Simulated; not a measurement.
SiO$_{2}$:
Space group I4/mmm (No. 139); a = 8.940 Å, b = 8.940 Å, c = 5.232 Å, α = 90.00°, β = 90.00°, γ = 90.00°

```json
[
 {"atom": "Si", "site": "8h", "symmetry": "m.2m", "x": "0.1770", "y": "0.1770", "z": "0.0000"},
 {"atom": "O", "site": "8f", "symmetry": "..2/m", "x": "0.2500", "y": "0.2500", "z": "0.2500"},
 {"atom": "O", "site": "8i", "symmetry": "m2m.", "x": "0.0000", "y": "0.2089", "z": "0.0000"}
]
```
(The calculation used a cell of 12 atoms; values per cell refer to that cell.)

Relaxed at zero pressure with the unnamed program at the r²SCAN level (PAW).

Q: The volume is lowered by 9 % and shape and atoms relax at that volume. What pressure results, and how do the axes share the change?

A: 14.7 GPa; a -4.2 %, b -4.2 %, c -0.9 %; the energy rises by 68 meV/atom.

Q: The gap sampled on the k-mesh is 6.08 eV before. And after?

A: 6.02 eV.

Q: Give the new structure.

A: 
Space group I4/mmm (No. 139); a = b = 8.5674 Å, c = 5.1838 Å, α = β = γ = 90.00°

```csv
atom,site,symmetry,x,y,z
Si,8h,m.2m,0.1788,0.1788,0.0000
O,8f,..2/m,0.2500,0.2500,0.2500
O,8i,m2m.,0.0000,0.2181,0.0000
```

The phase is kept; no other phase was compared at this pressure.

The first step of the workflow began from a Materials Project structure, measured or hypothetical; the Crystallography Open Database copy checked does not list it. It is not the phase usual at ambient conditions (space group No. 92, 152, 154). The cell was relaxed with r²SCAN under the symmetry of its start. At this level the phase is dynamically unstable (imaginary phonons).

Potentials: the earlier of the program's two PAW sets. The files were generated under PBE; for other functionals the program regenerates the frozen cores, and for LDA and PBEsol the local potential too.
